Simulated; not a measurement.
NaInSe2 in space group R-3m (No. 166; Na on 3b, In on 3a, Se on 6c) is relaxed with plane-wave PAW PBE. What lattice parameters of the conventional cell result?

a = 4.038 Å, c = 21.171 Å.

Give the free coordinates with the occupied sites.

In one choice of origin and axes:

```json
[
 {"atom": "Na", "site": "3b", "symmetry": "-3m", "x": "0.0000", "y": "0.0000", "z": "0.5000"},
 {"atom": "In", "site": "3a", "symmetry": "-3m", "x": "0.0000", "y": "0.0000", "z": "0.0000"},
 {"atom": "Se", "site": "6c", "symmetry": "3m", "x": "0.0000", "y": "0.0000", "z": "0.2598"}
]
```

Is it a metal or does it have a gap at this level?

A gap of 0.98 eV, indirect.

The first step of the workflow began from a Materials Project structure, measured or hypothetical; the Crystallography Open Database files this formula in space group No. 166, but the cells were not matched. Its standing as an ambient phase is unchecked. The PBE relaxation kept the symmetry of its start; whether a distortion lowers the energy is not shown. Scalar-relativistic: spin–orbit coupling is off unless named, which matters more the heavier the elements.

Potentials: the later of the program's two PAW sets.
